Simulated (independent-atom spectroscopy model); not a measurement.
**X-ray reflectivity of TiN / MgO**

Calculated: specular X-ray reflectivity by Parratt recursion with Névot-Croce roughness and Henke factors; no beam divergence or background; θ is the grazing angle of incidence, not 2θ. Photon energy 8047.8 eV; layers from the top.

| layer | density (g/cm³) | thickness (nm) | roughness of its top (nm) |
| --- | --- | --- | --- |
| TiN | 5.2 | 10.3 | 0.78 |
| MgO | 3.58 | substrate | 0.89 |

(θ (°), log₁₀ R): (0.100, -0.02), (0.150, -0.03), (0.200, -0.05), (0.250, -0.07), (0.300, -0.32), (0.350, -0.63), (0.400, -1.01), (0.450, -1.49), (0.500, -2.02), (0.550, -2.38), (0.600, -2.42), (0.650, -2.42), (0.700, -2.50), (0.750, -2.67), (0.800, -2.92), (0.850, -3.24), (0.900, -3.55), (0.950, -3.70), (1.000, -3.69), (1.050, -3.69), (1.100, -3.75), (1.150, -3.89), (1.200, -4.11), (1.250, -4.37), (1.300, -4.64), (1.350, -4.80), (1.400, -4.84), (1.450, -4.85), (1.500, -4.91), (1.550, -5.03), (1.600, -5.21), (1.650, -5.45), (1.700, -5.70), (1.750, -5.89), (1.800, -5.99), (1.850, -6.04), (1.900, -6.11), (1.950, -6.22), (2.000, -6.38), (2.050, -6.59), (2.100, -6.82), (2.150, -7.04), (2.200, -7.19), (2.250, -7.29), (2.300, -7.39), (2.350, -7.50), (2.400, -7.66), (2.450, -7.86), (2.500, -8.08), (2.550, -8.30)

The reflectivity stays below one half from 0.3° on. Away from its ends the grid shows no minima deeper than 0.02 in log₁₀ R, and log₁₀ R is -8.3 at 2.55°.
